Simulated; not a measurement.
Cs₂O₂ in space group Immm (No. 71; Cs on 4i, O on 4g) at seven volumes, r²SCAN in a plane-wave PAW code, shape and atoms relaxed at each. One row is withheld.

| V (Å³/atom) | P (GPa) | gap on the k-mesh (eV) |
|---|---|---|
| 23.927 | 3.03 | 2.35 |
| 24.716 | 1.83 | 2.29 |
| 25.505 | 0.83 | 2.21 |
| 26.294 | 0.00 | 2.15 |
| 27.083 | ? | ? |
| 27.871 | -1.21 | 2.02 |
| 28.660 | -1.62 | 1.96 |

Q: Fit the shown pressures and predict the withheld one.

A: P = (3/2)B₀(x^(7/2) − x^(5/2))[1 + (3/4)(B′ − 4)(x − 1)] with x = (V₀/V)^(2/3). Least squares on the six rows gives V₀ = 26.303 Å³/atom, B₀ = 24.4 GPa, B′ = 5.79. At V = 27.083, x = 0.9807 and P = -0.66 GPa. The run itself gave -0.67 GPa.

Q: Do the same for the gap.

A: A parabola in y = ln(V/V₀) gives E_g = 2.15 + (-2.2)y + (0)y² eV; at y = 0.0292 that is 2.08 eV. The run gave 2.08 eV.

The workflow started from a Materials Project entry (that database holds measured and hypothetical structures alike); the Crystallography Open Database copy checked does not list it. Its standing as an ambient phase is unchecked. The cell was relaxed with r²SCAN under the symmetry of its start; whether a distortion lowers the energy is not shown. Scalar-relativistic: spin–orbit coupling is off unless named, which matters more the heavier the elements.

Potentials: the later of the program's two PAW sets.
